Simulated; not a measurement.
**Computed properties of GaAs**

GaAs:
```
GaAs
1.0
    4.04959     0.00000     0.00000
   -2.02479     3.50705     0.00000
    0.00000     0.00000     6.67232
Ga As
2 2
Cartesian
  0.00000   2.33803   6.67190
  2.02479   1.16902   3.33574
  0.00000   2.33803   2.49587
  2.02479   1.16902   5.83204
```

Space group P6_3mc (No. 186), wurtzite; conventional cell a = b = 4.050 Å, c = 6.672 Å, α = β = 90.00°, γ = 120.00°.

Method: the unnamed program at the PBE level (PAW). Structure relaxed to zero pressure with the same functional. Other levels are named where they apply.

**Cell and energy**

```
Item                                                          Result
-----------------------------------------------------  -------------
Volume per atom                                             23.69 Å³
Density                                                   5.07 g/cm³
Formation energy from the elements (no fitted shifts)  -0.34 eV/atom
```

**Electronic structure**

```
Property                                                                         Result
--------------------------------------------  -----------------------------------------
Band gap                                                               0.17 eV (direct)
Valence-band maximum                                                               at Γ
Conduction-band minimum                                                            at Γ
Electron effective mass                       0.012, 0.012, 0.018 mₑ (principal values)
Hole effective mass, band 1 of 2 at the edge            0.89 along x, 0.85 along z (mₑ)
Hole effective mass, band 2 of 2 at the edge           0.013 along x, 0.85 along z (mₑ)
```

**Mechanics**

```
Quantity                              Result
----------------------------------  --------
Bulk modulus (Birch–Murnaghan fit)  60.0 GPa
Pressure derivative B′                   4.8
```

The first step of the workflow began from a Materials Project structure, measured or hypothetical; the Crystallography Open Database copy checked does not list it. It is not the phase usual at ambient conditions (space group No. 216). The cell was relaxed with PBE under the symmetry of its start; its stability against distortions is not shown here. The references are the lowest solids computed at this level, not always the standard phases. Spin–orbit coupling is left out wherever it is not named.

Potentials: the later of the program's two PAW sets.
